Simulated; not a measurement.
Input:

Input:
```yaml
crystal:
  lattice:
    - [3.6685280882, 0.0, 0.0]
    - [-1.8342640441, 3.209129817, 0.0]
    - [0.0, 0.0, 33.0]
  periodic: [true, true, false]
  atoms:
    - { symbol: Se, position: [0.6666666667, 0.3333333333, 0.4525979515] }
    - { symbol: Se, position: [0.0, 0.0, 0.5] }
    - { symbol: Se, position: [0.3333333333, 0.6666666667, 0.5474020485] }
kpoints:
  mp_grid: { grid: [12, 12, 1] }
hamiltonian:
  xc: r2scan
  dispersion: d4
  pseudopotentials: { kind: paw }
scf:
  occupations: { method: gaussian, width: 0.005 }
relax:
  f_tol: 0.005
  max_steps: 150
output:
  eigenvalues: true
  stress: true
  write_potential: true
  volumetric_format: []
```

Output (shortened):

```
WARN output.stress: scf.convergence.dr2_threshold = 2.5e-8 eV (the default of a walk held to its f_tol) is looser than the 3e-10 eV advised for a printed …
Pseudopotential: Se, paw, valence charge 16
Functional definition: r2SCAN
Crystal: 3 atoms, lattice volume = 388.502 Å³
Basis set: ecut = 500 eV, 9917 PW (Γ), exchange–correlation on 108×108×972 points (64 copies of the dense FFT grid, shifted against one another)
Bands: 29, of which v1, the nominal top of the filled ones, is band 24 counted from 1 (23 counted from 0)
Symmetry: 4 space group operations
Space group: C2/m (ITA 12), of the structure as read, at distance tolerance 7.3e-5 Å
k-points: 43 of 144
SCF 1 converged in 6 iterations: F = -16433.907279 eV  dr2 = 2.52e-7
relax step   1: F+E_penalty+E_count = -16433.90727949 eV  Δ(F+E_penalty+E_count) = +0.000e0 eV  max|allowed force component| = 6.476e-2 eV/Å  Δτ_max = 0.0000 Å  (6 SCF iters, dr2 threshold 6.25e-7 eV, accepted)
Crystal: 3 atoms, lattice volume = 388.502 Å³
SCF 2 converged in 6 iterations: F = -16433.907099 eV  dr2 = 1.48e-8
relax step   2: F+E_penalty+E_count = -16433.90709931 eV  Δ(F+E_penalty+E_count) = +1.802e-4 eV  max|allowed force component| = 8.465e-2 eV/Å  Δτ_max = 0.0204 Å  (6 SCF iters, dr2 threshold 2.62e-7 eV, rejected (line search))
Crystal: 3 atoms, lattice volume = 388.502 Å³
SCF 3 converged in 6 iterations: F = -16433.907280 eV  dr2 = 1.11e-8
relax step   3: F+E_penalty+E_count = -16433.90727961 eV  Δ(F+E_penalty+E_count) = -1.164e-7 eV  max|allowed force component| = 6.476e-2 eV/Å  Δτ_max = 0.0000 Å  (6 SCF iters, accepted)
Crystal: 3 atoms, lattice volume = 388.502 Å³
SCF 4 converged in 6 iterations: F = -16433.907100 eV  dr2 = 1.10e-8
relax step   4: F+E_penalty+E_count = -16433.90709956 eV  Δ(F+E_penalty+E_count) = +1.801e-4 eV  max|allowed force component| = 8.464e-2 eV/Å  Δτ_max = 0.0204 Å  (6 SCF iters, dr2 threshold 2.62e-7 eV, rejected (line search))
Crystal: 3 atoms, lattice volume = 388.502 Å³
SCF 5 converged in 5 iterations: F = -16433.908038 eV  dr2 = 4.57e-8
relax step   5: F+E_penalty+E_count = -16433.90803769 eV  Δ(F+E_penalty+E_count) = -7.581e-4 eV  max|allowed force component| = 2.253e-3 eV/Å  Δτ_max = 0.0098 Å  (5 SCF iters, dr2 threshold 1.00e-7 eV, accepted)
Crystal: 3 atoms, lattice volume = 388.502 Å³
SCF 6 converged in 2 iterations: F = -16433.908038 eV  dr2 = 1.65e-8
relax step   6: F+E_penalty+E_count = -16433.90803770 eV  Δ(F+E_penalty+E_count) = -8.549e-9 eV  max|allowed force component| = 2.234e-3 eV/Å  Δτ_max = 0.0000 Å  (2 SCF iters, accepted)
Crystal: 3 atoms, lattice volume = 388.502 Å³
SCF 7 converged in 2 iterations: F = -16433.908038 eV  dr2 = 6.18e-9
WARN: The output density's exchange-correlation potential varies sharply where the density is thin …
SCF converged after 2 iterations
Stability not checked: this state was not tested for a lower state beside it, because too few of the mixer's solves of this state at the end of the SCF gave a …
Free energy (F): -16433.908038 eV
Harris-Foulkes:  -16433.908038 eV  (|F-HF|=2.32e-9)
Internal energy: -16433.908038 eV  (E = F + TS)
E sigma→0 (E₀):  -16433.908038 eV
Fermi energy:    -5.237570 eV
--- Per-component energies (eV) ---
  E_band       = -1856.344154
  E_kinetic    = 350.922559
  E_local      = -125316.901507  (includes V_loc(G=0)·N_el)
  E_nonlocal   = -1780.508137
  E_hartree    = 62287.261630
  E_xc         = -292.225727
  E_vxc        = -314.828849  (∫ρ·V_xc dr)
  E_paw        = -5778.226046  (= ΣΔE_a)
  E_vpaw       = 614.177114  (= ΣTr[D̂ρ^β])
  E_aug_tail   = -0.000621  (compensation charges beyond the density's cutoff)
  E_vtau       = 16.259075  (kinetic-family band-sum trace: ∫τ·v_τ [+ j·A + Jᵃ·Aᵃ] dr)
  E_ewald      = 54101.347282
  E_disp       = -0.283160  (pairwise vdW)
  E_core_change = -5.294311  (= ΣΔE_core)
  E_smearing   =  0.000000  (= −TS)
  E_closure    =  0.000000  (closes the sum)
  Σ components = -16433.908038   (vs F -16433.908038, Δ=0.00e0)
--- Forces (eV/Å), atoms counted from 1 ---
  atom   1  Se     0.00000000     0.00222858    -0.00019848
  atom   2  Se     0.00000000     0.00000000     0.00000000
  atom   3  Se     0.00000000    -0.00222858     0.00019848
  max |Σ_I F_I| component: 0.00e0 eV/Å
--- 2D stress c σ (N/m, compression-positive) ---
        0.613556       0.000000       0.000000
        0.000000       0.130614       0.000000
        0.000000       0.000000       0.000000
  P = ½ c Tr σ = 0.3721 N/m
--- Band table (eV; the first three rows and the last of 43) ---
  k-point 0: bands = ["-55.9261", "-55.9235", "-55.9217", "-55.9120", "-55.9118", "-53.9565", "-53.9564", "-53.9561", "-53.9561", "-53.9476", "-53.9475", "-53.9452", "-53.9452", "-53.9419", "-53.9418", "-22.6299", "-19.2030", "-15.8935", "-8.6331", "-8.5855", …
  k-point 1: bands = ["-55.9260", "-55.9236", "-55.9217", "-55.9120", "-55.9118", "-53.9564", "-53.9564", "-53.9561", "-53.9561", "-53.9477", "-53.9475", "-53.9453", "-53.9451", "-53.9419", "-53.9418", "-22.5490", "-19.1493", "-15.9749", "-9.1764", "-8.6998", …
  k-point 2: bands = ["-55.9259", "-55.9236", "-55.9217", "-55.9120", "-55.9116", "-53.9563", "-53.9563", "-53.9561", "-53.9559", "-53.9478", "-53.9475", "-53.9454", "-53.9451", "-53.9418", "-53.9417", "-22.3099", "-18.9986", "-16.2357", "-10.0740", …
  k-point 42: bands = ["-55.9256", "-55.9236", "-55.9219", "-55.9115", "-55.9111", "-53.9562", "-53.9562", "-53.9555", "-53.9554", "-53.9479", "-53.9476", "-53.9456", "-53.9456", "-53.9413", "-53.9413", "-20.6853", "-18.3696", "-18.0180", "-11.6663", …
--- Relaxed structure (6 steps of the walk, 4 accepted, 0 SCFs on fresh bases) ---
  F+E_penalty+E_count = -16433.90803770 eV   max|allowed force component| = 2.234e-3 eV/Å
  cell:  # Å, volume = 388.5018 Å³
    - [3.6685280882, 0.0, 0.0]
    - [-1.8342640441, 3.209129817, 0.0]
    - [0.0, 0.0, 33.0]
  atoms:
    - { symbol: Se, position: [0.6676977604253187, 0.33539552085063706, 0.4523806696763103] }
    - { symbol: Se, position: [0.0, 0.0, 0.5] }
    - { symbol: Se, position: [0.33230223957468136, 0.6646044791493628, 0.5476193303236897] }
```

Cost: around 4 core-minutes (rough) on shared cores.

This run is a variant of the relaxed cell: strain -1 % along x, +0 % along y, atoms relaxed.

The layer was typed in or built on a layer type; whether it exists free-standing was not checked. The strained cell keeps its size and symmetry.

Potentials: the later of the program's two PAW sets.

The program is a plane-wave DFT code.
